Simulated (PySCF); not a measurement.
A molecule has these computed properties:

```
Quantity                                                                                           Result
---------------------------------------------------------------------------------------------  ----------
mean static polarisability (HF/def2-TZVPD, PySCF; gas phase, geometry B3LYP-D3(BJ)/def2-SVP)   54.7 bohr³
dipole moment (PBE/def2-TZVPD, PySCF; gas phase, geometry B3LYP-D3(BJ)/def2-SVP)                   3.54 D
orbital gap (PBE/def2-TZVPD, PySCF; gas phase, geometry B3LYP-D3(BJ)/def2-SVP)                    3.69 eV
mean static polarisability (PBE/def2-TZVPD, PySCF; gas phase, geometry B3LYP-D3(BJ)/def2-SVP)  66.2 bohr³
orbital gap (HF/def2-TZVPD, PySCF; gas phase, geometry B3LYP-D3(BJ)/def2-SVP)                    11.92 eV
dipole moment (r2SCAN/def2-TZVPD, PySCF; gas phase, geometry PBE0-D3(BJ)/def2-SVP)                 3.60 D
highest occupied level (PBE/def2-TZVPD, PySCF; gas phase, geometry B3LYP-D3(BJ)/def2-SVP)        -7.07 eV
dipole moment (HF/def2-TZVPD, PySCF; gas phase, geometry B3LYP-D3(BJ)/def2-SVP)                    5.25 D
highest occupied level (r2SCAN/def2-TZVPD, PySCF; gas phase, geometry PBE0-D3(BJ)/def2-SVP)      -7.36 eV
```

Q: Which substance is it?
(A) CAuO (SMILES [O+]#[C-]->[Au], multiplicity 2)
(B) CAuClO (SMILES [O+]#[C-]->[Au][Cl])
(C) AuCl (SMILES [Cl][Au])
(D) CAuO+ (SMILES [O+]#[C-]->[Au+])

A: B, CAuClO (SMILES [O+]#[C-]->[Au][Cl]). The others differ: CAuO+ (SMILES [O+]#[C-]->[Au+]) has mean static polarisability 31.2 bohr³ (PBE/def2-TZVPD, PySCF; gas phase, geometry B3LYP-D3(BJ)/def2-TZVP) and highest occupied level -14.23 eV (PBE/def2-TZVPD, PySCF; gas phase, geometry B3LYP-D3(BJ)/def2-TZVP); CAuO (SMILES [O+]#[C-]->[Au], multiplicity 2) has dipole moment 0.36 D (PBE/def2-TZVPD, PySCF; gas phase, geometry B3LYP-D3(BJ)/def2-TZVP) and dipole moment 0.49 D (r2SCAN/def2-TZVPD, PySCF; gas phase, geometry B3LYP-D3(BJ)/def2-TZVP); AuCl (SMILES [Cl][Au]) has orbital gap 1.96 eV (PBE/def2-TZVPD, PySCF; gas phase, geometry B3LYP-D3(BJ)/def2-TZVPD) and mean static polarisability 47.1 bohr³ (PBE/def2-TZVPD, PySCF; gas phase, geometry B3LYP-D3(BJ)/def2-TZVPD).
